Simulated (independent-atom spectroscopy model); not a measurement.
## Angle-resolved photoemission from 15 nm IrO₂ on MgO

Model calculation of the angle-resolved photoelectron peak ratio of a uniform film on a substrate, with effective attenuation lengths from TPP-2M inelastic mean free paths (nominal band gaps) corrected for elastic scattering by the single-scattering albedo, Dirac-Hartree-Slater cross sections, magic-angle geometry in the dipole approximation. Angles are from the surface normal. Film IrO₂ (11.12 g/cm³) on MgO (3.58 g/cm³), photon energy 9251.7 eV, peaks Ir 3p3/2 (film) and Mg 1s (substrate).

Attenuation lengths: 5.89 nm for the film peak in the film, 6.86 nm for the substrate peak in the film and 12.8 nm in the substrate.

The ratio is R = R∞·[1 − exp(−d/(L_f cos θ))]/exp(−d/(L_s cos θ)), with L_f and L_s the first two lengths and R∞ = 2.632 the ratio of the bulk signals, which holds the third.

```
emission angle (°)  film/substrate ratio
                 0                  21.6
                10                  22.5
                20                  25.2
                30                  31.2
                40                  44.1
                45                  56.5
                50                  77.7
                55                   118
```
